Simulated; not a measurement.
GaN in space group P6_422 (No. 181; Ga on 3d, N on 3c) at seven volumes, LDA in a plane-wave PAW code, shape and atoms relaxed at each. One row is withheld.

```json
[
 {"V (Å³/atom)": "9.177", "P (GPa)": "24.79", "gap on the k-mesh (eV)": "2.57"},
 {"V (Å³/atom)": "9.480", "P (GPa)": "15.16", "gap on the k-mesh (eV)": "2.29"},
 {"V (Å³/atom)": "9.782", "P (GPa)": "6.96", "gap on the k-mesh (eV)": "2.02"},
 {"V (Å³/atom)": "10.085", "P (GPa)": "-0.01", "gap on the k-mesh (eV)": "1.77"},
 {"V (Å³/atom)": "10.387", "P (GPa)": "?", "gap on the k-mesh (eV)": "?"},
 {"V (Å³/atom)": "10.690", "P (GPa)": "-10.97", "gap on the k-mesh (eV)": "1.29"},
 {"V (Å³/atom)": "10.992", "P (GPa)": "-15.23", "gap on the k-mesh (eV)": "1.05"}
]
```

### Question
Fit the shown pressures and predict the withheld one.

### Answer
P = (3/2)B₀(x^(7/2) − x^(5/2))[1 + (3/4)(B′ − 4)(x − 1)] with x = (V₀/V)^(2/3). Least squares on the six rows gives V₀ = 10.085 Å³/atom, B₀ = 214 GPa, B′ = 4.39. At V = 10.387, x = 0.9805 and P = -5.92 GPa. The run itself gave -5.94 GPa.

### Question
Do the same for the gap.

### Answer
A parabola in y = ln(V/V₀) gives E_g = 1.77 + (-8.4)y + (1)y² eV; at y = 0.0295 that is 1.52 eV. The run gave 1.53 eV.

The start of the workflow was typed in or built on a structure type; neither database checked (COD, Materials Project) lists it. It is not the phase usual at ambient conditions (space group No. 186, 216). Symmetry was held in the LDA relaxation; of distortions, only those at the zone centre were tested. The volume moved by -25 % from the start of the relaxation. Scalar-relativistic: spin–orbit coupling is off unless named, which matters more the heavier the elements.

Potentials: the later of the program's two PAW sets.
